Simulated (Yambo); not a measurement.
Yambo run on SiC (space group P3m1, No. 156). The wavefunctions are norm-conserving PBEsol (Quantum ESPRESSO, 82 Ry, no spin-orbit coupling) ones on a 6×6×1 mesh (20 occupied bands); a = b = 3.077 Å, c = 12.584 Å, α = β = 90.00°, γ = 120.00°.

Yambo input:

```
rim_cut
gw0
dyson
el_el_corr
HF_and_locXC
ppa
em1d
RandQpts= 1000000
RandGvec= 1 Ry
EXXRLvcs= 82 Ry
VXCRLvcs= 328 Ry
Chimod= "HARTREE"
% BndsRnXp
 1 | 191 |
%
NGsBlkXp= 8 Ry
% LongDrXp
 1.0 | 1.0 | 1.0 |
%
PPAPntXp= 40 eV
% GbndRnge
 1 | 191 |
%
GTermKind= "BG"
DysSolver= "n"
ExtendOut
% QPkrange
 1 | 1 | 20 | 20 |
 4 | 4 | 20 | 21 |
%
```

k points by index: 1 = Γ, 4 = M.

Table of the .qp output:

```
#    K-point    Band    Eo [eV]    E [eV]    E-Eo [eV]    Vxc [eV]    Vnlxc [eV]    Sc|Eo [eV]    Sc|E [eV]    dSc/dw|Eo [eV]    Re(Z)    Im(Z)
#
    1    20    0.000000    -0.514258    -0.514258    -14.83964    -17.43216    1.952359    2.078268    -6.661468    0.803338    -0.001077
    4    20    -1.388545    -2.055921    -0.667375    -14.21758    -17.36083    2.308981    2.475872    -6.803974    0.799972    -0.001118
    4    21    1.838570    2.157493    0.318923    -11.00175    -6.772034    -3.843287    -3.910798    -5.758833    0.825331    -0.993580E-3
```
(The two width columns are left out.) Convergence of these settings isn't established.

Geometry of the Materials Project entry, not relaxed at this level.

This is not the ordinary phase of the substance.
